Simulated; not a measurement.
SiO2:
```
SiO2
1.0
    4.19451     0.00000     0.00000
    0.00000     4.19451     0.00000
    0.00000     0.00000     2.67822
Si O
2 4
Direct
  0.50000   0.50000   0.50000
  0.00000   0.00000   0.00000
  0.69395   0.69395   0.00000
  0.30605   0.30605   0.00000
  0.80605   0.19395   0.50000
  0.19395   0.80605   0.50000
```

Relaxed with PBEsol. Special points in fractions of this cell's reciprocal vectors: Γ (0.000, 0.000, 0.000); X (0.000, 0.500, 0.000); M (0.500, 0.500, 0.000); Z (0.000, 0.000, 0.500); R (0.000, 0.500, 0.500); A (0.500, 0.500, 0.500).

List the band energies nearest the valence-band maximum at these points for PBEsol (plane waves, PAW).

In eV from the valence-band maximum; about four levels below and three above (degenerate sets whole), none deeper than 8.9 eV; points with the same levels are listed once.

| k | below | above |
|---|---|---|
| Γ | -2.52 -0.88 -0.88 0.00 | 5.36 6.50 8.26 8.26 |
| X | -2.68 -2.68 -1.07 -1.07 | 7.51 7.51 8.84 8.84 |
| M | -2.68 -2.68 -2.27 -2.27 | 7.20 7.20 9.82 9.82 |
| Z | -3.08 -3.08 -2.67 -2.67 | 8.88 8.88 12.35 12.35 |
| R | -2.27 -2.27 -1.76 -1.76 | 8.59 8.59 9.62 9.62 |
| A | -1.76 -1.76 -1.55 -1.55 | 6.98 6.98 10.75 10.75 |

Space group P4_2/mnm (rutile). This is a known high-pressure phase of the composition, computed here at zero pressure and temperature. The cell was relaxed with PBEsol under the symmetry of its start; whether a distortion lowers the energy is not shown.

Potentials: the earlier of the program's two PAW sets. The files were generated under PBE; for other functionals the program regenerates the frozen cores, and for LDA and PBEsol the local potential too.
